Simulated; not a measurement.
TlCl (rock salt, Fm-3m) at seven volumes, DFT-LDA with PAW potentials, scaled uniformly. One row is withheld.

```json
[
 {"V (Å³/atom)": "27.063", "P (GPa)": "3.49", "gap on the k-mesh (eV)": "1.28"},
 {"V (Å³/atom)": "27.955", "P (GPa)": "2.12", "gap on the k-mesh (eV)": "1.44"},
 {"V (Å³/atom)": "28.847", "P (GPa)": "?", "gap on the k-mesh (eV)": "?"},
 {"V (Å³/atom)": "29.740", "P (GPa)": "0.00", "gap on the k-mesh (eV)": "1.72"},
 {"V (Å³/atom)": "30.632", "P (GPa)": "-0.80", "gap on the k-mesh (eV)": "1.85"},
 {"V (Å³/atom)": "31.524", "P (GPa)": "-1.48", "gap on the k-mesh (eV)": "1.96"},
 {"V (Å³/atom)": "32.416", "P (GPa)": "-2.04", "gap on the k-mesh (eV)": "2.07"}
]
```

Fit the shown pressures and predict the withheld one.

Third-order Birch–Murnaghan: P = (3/2)B₀(x^(7/2) − x^(5/2))[1 + (3/4)(B′ − 4)(x − 1)] with x = (V₀/V)^(2/3). Least squares on the six rows gives V₀ = 29.743 Å³/atom, B₀ = 29.30 GPa, B′ = 4.92. At V = 28.847, x = 1.0206 and P = 0.97 GPa. The run itself gave 0.97 GPa.

Do the same for the gap.

A parabola in y = ln(V/V₀) gives E_g = 1.72 + (4.3)y + (-4)y² eV; at y = -0.0306 that is 1.59 eV. The run gave 1.59 eV.

The first step of the workflow began from a Materials Project structure, measured or hypothetical; the Crystallography Open Database copy checked does not list it. COD files the formula under space group No. 221. Whether it is the stable phase at ambient conditions was not checked. The cell was relaxed with LDA under the symmetry of its start; its stability against distortions is not shown here. Spin–orbit coupling is left out wherever it is not named.

Potentials: the later of the program's two PAW sets.
